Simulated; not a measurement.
Nb3Au:
```xyz
4
Lattice="1.7054 -2.1573 0.0000 1.7054 2.1573 0.0000 0.0000 0.0000 9.1781" Properties=species:S:1:pos:R:3 pbc="T T T"
Nb     1.7054     0.0000     6.9011
Nb     1.7054     0.0000     2.2770
Nb     0.0000     0.0000     4.5891
Au     0.0000     0.0000     0.0000
```

Relaxed with LDA. Special points in fractions of this cell's reciprocal vectors: Γ (0.000, 0.000, 0.000); Y (-0.500, 0.500, 0.000); C0 (-0.406, 0.594, 0.000); Σ0 (0.406, 0.406, 0.000); Z (0.000, 0.000, 0.500); A0 (0.406, 0.406, 0.500); E0 (-0.406, 0.594, 0.500); T (-0.500, 0.500, 0.500); S (0.000, 0.500, 0.000); R (0.000, 0.500, 0.500).

Q: List the band energies nearest the Fermi level at these points for LDA (plane waves, PAW).

A: In eV from the Fermi level; about four levels below and three above (degenerate sets whole), none deeper than 8.9 eV; points with the same levels are listed once.

```csv
k,below,above
Γ,-2.43 -1.97 -0.99 -0.96,0.30 1.27 1.49
Y,-2.51 -1.97 -1.42 -0.41,1.61 1.95 2.35
C0,-2.60 -1.86 -1.45 -0.93,1.84 1.88 2.31
Z,-2.44 -1.85 -1.01 -0.53,0.19 0.60 0.97
A0,-2.20 -1.65 -0.74 -0.24,0.30 0.40 2.62
T,-1.97 -1.97 -0.81 -0.52,0.96 2.05 2.29
S,-2.45 -1.73 -1.50 -1.39,0.26 1.19 1.68
R,-1.84 -1.71 -1.26 -1.10,0.07 0.33 1.09
```

Space group Cmmm. The first step of the workflow began from a Materials Project structure, measured or hypothetical; the Crystallography Open Database copy checked does not list it. COD files the formula under space group No. 223. With Nb and Au taken as one species the cell comes close to the higher symmetry Fmmm, so it may be an ordered model of a mixed-site phase. Its standing as an ambient phase is unchecked. The cell was relaxed with LDA under the symmetry of its start; its stability against distortions is not shown here. The run is not spin-polarised. Scalar-relativistic: spin–orbit coupling is off unless named, which matters more the heavier the elements.

Potentials: the later of the program's two PAW sets.
